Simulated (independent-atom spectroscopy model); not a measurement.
Simulated: specular X-ray reflectivity by Parratt recursion with Névot-Croce roughness and Henke factors; no beam divergence or background; θ is the grazing angle of incidence, not 2θ. Photon energy 8047.8 eV (λ = 1.5406 Å).

Question: A film of C lies on GaN (density 6.15 g/cm³, roughness 0.67 nm). What thickness, density and surface roughness give this curve?

```
θ (°)  log₁₀ R
  0.1     0.00
 0.15     0.00
  0.2     0.00
 0.25    -0.02
  0.3    -0.06
 0.35    -0.50
  0.4    -1.22
 0.45    -2.08
  0.5    -2.32
 0.55    -2.09
  0.6    -2.16
 0.65    -2.51
  0.7    -3.23
 0.75    -3.60
  0.8    -3.10
 0.85    -3.01
  0.9    -3.20
 0.95    -3.72
    1    -4.61
 1.05    -4.03
  1.1    -3.74
 1.15    -3.79
  1.2    -4.13
 1.25    -4.90
  1.3    -5.07
 1.35    -4.51
  1.4    -4.40
 1.45    -4.57
  1.5    -5.08
 1.55    -6.07
  1.6    -5.38
 1.65    -5.07
  1.7    -5.09
 1.75    -5.41
  1.8    -6.17
 1.85    -6.50
  1.9    -5.84
 1.95    -5.70
    2    -5.86
 2.05    -6.34
```

Answer: The curve was made with thickness 15.8 nm, density 2.1 g/cm³ and roughness 0.65 nm. In a fit the fringe spacing fixes the thickness, the fringe contrast the density (the film is lighter than the substrate, whose critical angle can dominate), and the decay at high angle the roughness. Three successive clear minima on this grid, from 1.3° to 1.85°, give λ/(2Δsin θ) ≈ 16 nm without a refraction correction.
